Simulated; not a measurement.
CoO (rock salt, Fm-3m) at seven volumes, HSE06 in a plane-wave PAW code, scaled uniformly. One row is withheld.

| V (Å³/atom) | P (GPa) |
|---|---|
| 8.443 | 25.00 |
| 8.721 | ? |
| 8.999 | 7.00 |
| 9.278 | 0.00 |
| 9.556 | -5.93 |
| 9.834 | -10.97 |
| 10.113 | -15.24 |

Q: Fit the shown pressures and predict the withheld one.

A: P = (3/2)B₀(x^(7/2) − x^(5/2))[1 + (3/4)(B′ − 4)(x − 1)] with x = (V₀/V)^(2/3). Least squares on the six rows gives V₀ = 9.278 Å³/atom, B₀ = 214 GPa, B′ = 4.49. At V = 8.721, x = 1.0421 and P = 15.23 GPa. The run itself gave 15.25 GPa.

Symmetry was held in the HSE06 relaxation. Spin order of the final state: ferromagnetic, the only order run, not a proven ground state. The cell computed holds one magnetic atom, so no antiferromagnetic order was within reach. Textbook magnetic order: antiferromagnetic. Other orbital occupations within this spin state were not tried. The hybrid run found no gap on a 10×10×10 k-mesh, whereas real CoO is an insulator. The fitted V₀, B₀ and B′ therefore describe this metallic ferromagnetic state, not the ground state of CoO.

Potentials: the later of the program's two PAW sets.
